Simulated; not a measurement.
BeSe (zinc blende, space group No. 216) at seven volumes, DFT-PBEsol with PAW potentials, scaled uniformly. One row is withheld.

```csv
V (Å³/atom),P (GPa)
15.344,?
15.850,5.55
16.356,2.58
16.862,0.01
17.368,-2.21
17.874,-4.13
18.379,-5.79
```

Fit the shown pressures and predict the withheld one.

Third-order Birch–Murnaghan: P = (3/2)B₀(x^(7/2) − x^(5/2))[1 + (3/4)(B′ − 4)(x − 1)] with x = (V₀/V)^(2/3). Least squares on the six rows gives V₀ = 16.864 Å³/atom, B₀ = 79.43 GPa, B′ = 3.85. At V = 15.344, x = 1.0650 and P = 9.00 GPa. The run itself gave 9.01 GPa.

Space group F-43m (zinc blende). Symmetry was held in the PBEsol relaxation.

Potentials: the earlier of the program's two PAW sets. The files were generated under PBE; for other functionals the program regenerates the frozen cores, and for LDA and PBEsol the local potential too.
